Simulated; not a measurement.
Input file for the program:

Input:
```yaml
crystal:
  lattice:
    - [3.2331537331, 0.0, 0.0]
    - [-1.6165768665, 2.8282760275, 0.0]
    - [0.0, 0.0, 36.0]
  periodic: [true, true, false]
  atoms:
    - { symbol: F, position: [0.3333333333, 0.6666666667, 0.4309671931] }
    - { symbol: Hf, position: [0.6666666667, 0.3333333333, 0.4682195146] }
    - { symbol: N, position: [0.0, 0.0, 0.5] }
    - { symbol: Hf, position: [0.3333333333, 0.6666666667, 0.5317804854] }
    - { symbol: F, position: [0.6666666667, 0.3333333333, 0.5690328069] }
kpoints:
  mp_grid: { grid: [24, 24, 1] }
basis: { xc_grid: 2 }
hamiltonian:
  xc: pbe
  pseudopotentials: { kind: paw }
scf:
  occupations: { method: gaussian, width: 0.05 }
relax:
  f_tol: 0.005
  max_steps: 150
output:
  eigenvalues: true
  stress: true
  write_potential: true
  volumetric_format: []
```

Output (shortened):

```
WARN output.stress: scf.convergence.dr2_threshold = 2.5e-8 eV (the default of a walk held to its f_tol) is looser than the 5e-10 eV advised for a printed …
Relaxation: its limit of steps is 150 (relax.max_steps)
Pseudopotentials: kind: paw
Pseudopotential: F, paw, valence charge 7
Pseudopotential: Hf, paw, valence charge 26
Pseudopotential: N, paw, valence charge 5
Functional definition: PBE
Crystal: 5 atoms, lattice volume = 329.193 Å³
Basis set: ecut = 420 eV, 6545 PW (Γ), exchange–correlation on 48×48×486 points (8 copies of the dense FFT grid, shifted against one another)
Bands: 43, of which v1, the nominal top of the filled ones, is band 36 counted from 1 (35 counted from 0)
Symmetry: 4 space group operations
Space group: C2/m (ITA 12), of the structure as read, at distance tolerance 6.9e-5 Å
k-points: 157 of 576
Initial wavefunctions: pseudopotential atomic-orbital guess
Eigensolver: davidson
Functional: x = pbe(κ = 0.804, μ = 0.2195149727645171), c = pbe(β = 0.06672455060314922)
all-band conjugate gradients solve this SCF's bands
SCF 1 converged in 9 iterations: F = -33449.245024 eV  dr2 = 3.37e-10
relax step   1: F+E_penalty+E_count = -33449.24502422 eV  Δ(F+E_penalty+E_count) = +0.000e0 eV  max|allowed force component| = 7.566e-2 eV/Å  Δτ_max = 0.0000 Å  (9 SCF iters, dr2 threshold 6.25e-7 eV, accepted)
density extrapolation: transplant  |δρ|_rms = 2.140e-2 e/Å³  SAD shift = 4.364e-2 e/Å³
Crystal: 5 atoms, lattice volume = 329.193 Å³
Initial density: handed on by an earlier stage of this run
Initial wavefunctions: those handed on with the density
SCF 2 converged in 8 iterations: F = -33449.246077 eV  dr2 = 1.22e-9
relax step   2: F+E_penalty+E_count = -33449.24607726 eV  Δ(F+E_penalty+E_count) = -1.053e-3 eV  max|allowed force component| = 9.875e-2 eV/Å  Δτ_max = 0.0241 Å  (8 SCF iters, dr2 threshold 3.58e-7 eV, accepted)
density extrapolation: transplant  |δρ|_rms = 2.132e-2 e/Å³  SAD shift = 1.749e-2 e/Å³
Crystal: 5 atoms, lattice volume = 329.193 Å³
SCF 3 converged in 5 iterations: F = -33449.246927 eV  dr2 = 1.61e-7
relax step   3: F+E_penalty+E_count = -33449.24692690 eV  Δ(F+E_penalty+E_count) = -8.496e-4 eV  max|allowed force component| = 7.089e-3 eV/Å  Δτ_max = 0.0084 Å  (5 SCF iters, dr2 threshold 6.09e-7 eV, accepted)
density extrapolation: transplant  |δρ|_rms = 2.136e-2 e/Å³  SAD shift = 4.689e-3 e/Å³
Crystal: 5 atoms, lattice volume = 329.193 Å³
SCF 4 converged in 5 iterations: F = -33449.246951 eV  dr2 = 5.07e-9
relax step   4: F+E_penalty+E_count = -33449.24695105 eV  Δ(F+E_penalty+E_count) = -2.414e-5 eV  max|allowed force component| = 3.340e-3 eV/Å  Δτ_max = 0.0040 Å  (5 SCF iters, accepted)
WARN: The output density's exchange-correlation potential varies sharply where the density is thin …
SCF converged after 5 iterations
Stability not checked: this state was not tested for a lower state beside it, because too few of the mixer's solves of this state at the end of the SCF gave a …
Free energy (F): -33449.246951 eV
Harris-Foulkes:  -33449.246951 eV  (|F-HF|=5.25e-8)
Internal energy: -33449.245013 eV  (E = F + TS)
E sigma→0 (E₀):  -33449.245982 eV
Entropy (-TS):   -0.001938 eV (-0.388 meV/atom)
Fermi energy:    -3.216183 eV
--- Per-component energies (eV) ---
  E_band       = -1510.406383
  E_kinetic    = 1396.220382
  E_local      = -371559.633050  (includes V_loc(G=0)·N_el)
  E_nonlocal   = -2296.708665
  E_hartree    = 184532.474504
  E_xc         = -820.987209
  E_vxc        = -815.563998  (∫ρ·V_xc dr)
  E_paw        = -14381.359604  (= ΣΔE_a)
  E_vpaw       = 2700.336279  (= ΣTr[D̂ρ^β])
  E_aug_tail   = 0.004211  (compensation charges beyond the density's cutoff)
  E_ewald      = 169680.744419
  E_smearing   = -0.001938  (= −TS)
  E_closure    =  0.000000  (closes the sum)
  Σ components = -33449.246951   (vs F -33449.246951, Δ=0.00e0)
--- Forces (eV/Å), atoms counted from 1 ---
  atom   1  F      0.00000000    -0.00334045    -0.00219698
  atom   2  Hf     0.00000000     0.00246516     0.00264091
  atom   3  N      0.00000000     0.00000000     0.00000000
  atom   4  Hf     0.00000000    -0.00246516    -0.00264091
  atom   5  F      0.00000000     0.00334045     0.00219698
  max |Σ_I F_I| component: 0.0 eV/Å
--- 2D stress c σ (N/m, compression-positive) ---
        1.212700       0.000000       0.000000
        0.000000       0.660218       0.000000
        0.000000       0.000000       0.000000
  P = ½ c Tr σ = 0.9365 N/m
  The stress holds the Pulay correction. Without it, at fixed plane waves: P = 0.5223 N/m
  The stress includes an estimate of the error left by incomplete SCF convergence (largest component 0.0003 N/m; it does not cover the PAW one-centre terms).
--- Band table (eV; the first three rows and the last of 157) ---
  k-point 0: bands = ["-66.4355", "-66.3598", "-35.7790", "-35.0358", "-34.9740", "-34.9643", "-34.8616", "-34.8445", "-29.5490", "-29.4794", "-20.2836", "-16.3867", "-16.3856", "-16.3760", "-16.3250", "-16.3232", "-16.3163", "-16.2980", "-16.2969", …
  k-point 1: bands = ["-66.4347", "-66.3595", "-35.7743", "-35.0595", "-34.9684", "-34.9618", "-34.8737", "-34.8450", "-29.5446", "-29.4779", "-20.2743", "-16.3862", "-16.3847", "-16.3750", "-16.3251", "-16.3229", "-16.3154", "-16.2981", "-16.2971", …
  k-point 2: bands = ["-66.4322", "-66.3587", "-35.7604", "-35.1108", "-34.9800", "-34.9450", "-34.9077", "-34.8466", "-29.5322", "-29.4736", "-20.2470", "-16.3845", "-16.3820", "-16.3720", "-16.3256", "-16.3221", "-16.3131", "-16.2984", "-16.2977", …
  k-point 156: bands = ["-66.3758", "-66.3519", "-35.6625", "-35.5865", "-35.3661", "-35.1116", "-35.0837", "-34.9451", "-29.4036", "-29.3896", "-19.7692", "-16.3473", "-16.3319", "-16.3231", "-16.3229", "-16.3123", "-16.3030", "-16.2943", "-16.2893", …
  ° read free of the cell's end (the report's vacuum.weakly_bound_levels)
  band table: 43 of 43 bands, residual norms ≤ 1.0e-3 eV
--- Relaxed structure (4 steps of the walk, 4 accepted, 0 SCFs on fresh bases) ---
  F+E_penalty+E_count = -33449.24695105 eV   max|allowed force component| = 3.340e-3 eV/Å
  cell:  # Å, volume = 329.1930 Å³
    - [3.2331537331, -2.8578779545876525e-11, 0.0]
    - [-1.616576866525, 2.8282760275142893, 0.0]
    - [0.0, 0.0, 36.0]
  atoms:
    - { symbol: F, position: [0.3355265443650652, 0.6710530887301306, 0.4306031539208803] }
    - { symbol: Hf, position: [0.6676725526911902, 0.33534510538238027, 0.46804123462769176] }
    - { symbol: N, position: [0.0, 0.0, 0.5] }
    - { symbol: Hf, position: [0.33232744730880975, 0.6646548946176197, 0.5319587653723082] }
    - { symbol: F, position: [0.6644734556349348, 0.32894691126986947, 0.5693968460791197] }
```

Cost: about 13 core-minutes (a rough figure) on shared cores.

This run is a variant of the relaxed cell: strain -1 % along x, +0 % along y, atoms relaxed.

The layer was typed in or built on a layer type; whether it exists free-standing was not checked. The strained cell keeps its size and symmetry.

Potentials: the later of the program's two PAW sets.

The program is a plane-wave DFT code.
